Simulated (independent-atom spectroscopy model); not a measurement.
## Photoelectron survey of Ba₂NCl

Material: Ba₂NCl, density 4.76 g/cm³ (from a DFT-relaxed cell). Simulated without chemical shifts from Dirac-Slater cross sections, dipole angular factors and TPP-2M paths; analyser transmission is flat. The TPP-2M gap parameter is set to 0, which shortens the paths if the solid is an insulator. At this photon energy non-dipole terms are ignored and TPP-2M is extrapolated. Listed are full shells bound by more than 14 eV, with kinetic energy above 150 eV and area above 1 % of the strongest (a doublet is listed only if both partners pass the cuts on binding and kinetic energy, and then whole if its stronger partner passes 1 %); Auger lines and the 2s levels of N, O and F are left out, and shallow levels are bands in real solids.

Conditions: photon energy 9251.7 eV, 54.7° between source and analyser.

Peaks as binding energy (eV) (assignment, relative intensity): 89.9 (Ba 4d5/2, 1.8), 92.6 (Ba 4d3/2, 1.3), 178.6 (Ba 4p3/2, 6.5), 192.0 (Ba 4p1/2, 3.8), 253.5 (Ba 4s, 5.0), 270.0 (Cl 2s, 1.3), 780.5 (Ba 3d5/2, 9.1), 795.7 (Ba 3d3/2, 6.7), 1063.0 (Ba 3p3/2, 28.9), 1137.0 (Ba 3p1/2, 16.8), 1293.0 (Ba 3s, 19.7), 2822.0 (Cl 1s, 14.7), 5247.0 (Ba 2p3/2, 100.0), 5624.0 (Ba 2p1/2, 54.7), 5989.0 (Ba 2s, 42.9).

Problem. How do the shares of the listed intensity compare with the atomic fractions?

Solution. Ba: 94.9 % of the intensity, 50.0 % of the atoms; Cl: 5.1 % of the intensity, 25.0 % of the atoms. Subshell cross sections and mean free paths differ from peak to peak. No peak is listed for N (not excited, outside the range or under the cut).
